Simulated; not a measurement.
## CmSe₂ in the fluorite structure

Level of theory: DFT, PBE, scalar-relativistic, collinear spin; plane waves to 420 eV with PAW datasets, Γ-centred 8×8×8 mesh, 0.05 eV Gaussian smearing. The datasets are the program's generated set soft_2.

```
CELL_PARAMETERS angstrom
0.00000 3.45208 3.45208
3.45208 0.00000 3.45208
3.45208 3.45208 0.00000
ATOMIC_POSITIONS crystal
Cm 0.00000 0.00000 0.00000
Se 0.25000 0.25000 0.25000
Se 0.75000 0.75000 0.75000
```

The start was a prototype's sites filled with these elements. The Crystallography Open Database lists the compound in space group P4/nmm, so this is a trial structure.

Magnetic state: ferromagnetic, site spin moments Cm 6.52; Se -0.29 μB.

Task: Which orbitals carry the states at the Fermi level, and how many states are there?

Result: Within 0.1 eV of it: Se 4p 75 %, Cm 5f 12 %, Cm 6d 11 % (shares among the projected shells). The Fermi level sits on a steep edge: the density of states is 4.6, 1.4 and 0.8 states/eV per cell at −0.1, 0 and +0.1 eV.

Density of states (tetrahedra, averaged over 0.5 eV; states/eV per cell of 3 atoms; energy in eV from the Fermi level; projections on Löwdin-orthogonalised atomic orbitals, summed over sites):

```csv
E,total,Se 4p,Cm 5f up,Cm 5f down,Cm 6d up,Cm 6d down
-4.60,0.0,0.0,0.0,0.0,0.0,0.0
-4.10,0.9,0.6,0.0,0.0,0.0,0.0
-3.60,1.1,0.8,0.0,0.0,0.0,0.0
-3.10,5.0,3.6,0.3,0.0,0.5,0.4
-2.60,5.1,2.7,1.6,0.0,0.3,0.3
-2.10,11.8,1.4,10.0,0.0,0.2,0.1
-1.60,3.2,1.5,1.3,0.1,0.1,0.1
-1.10,2.3,1.6,0.2,0.1,0.1,0.1
-0.60,3.1,2.3,0.2,0.2,0.2,0.1
-0.10,3.6,2.8,0.1,0.2,0.3,0.2
0.40,1.1,0.9,0.1,0.0,0.1,0.0
0.90,0.4,0.3,0.0,0.0,0.0,0.0
1.40,1.7,0.2,0.0,1.4,0.0,0.0
1.90,11.4,0.3,0.0,10.9,0.0,0.1
2.40,1.3,0.2,0.0,0.8,0.1,0.0
2.90,1.2,0.1,0.0,0.0,0.8,0.1
3.40,2.5,0.2,0.0,0.0,1.8,0.3
3.90,2.3,0.1,0.0,0.0,0.6,1.3
```

Without a U the 5f levels of Cm lie too near the Fermi level, so their share of the states there, and what hangs on it, is overstated. These numbers lack spin–orbit coupling. Site moments are of spin, integrated over atomic spheres.

A run of the calculation behind this (3 atoms in its input, 2 SCF iterations) took 29 s of wall time on 2 threads of Arm Neoverse V1, with a peak memory of 0.6 GiB. The command was `dft run input.yaml --threads 2 --pin off --max-ram 3072MiB --backend cpu --events-out ev --progress --plain --runs-dir out`. The host was shared with other jobs. The program was a development build.
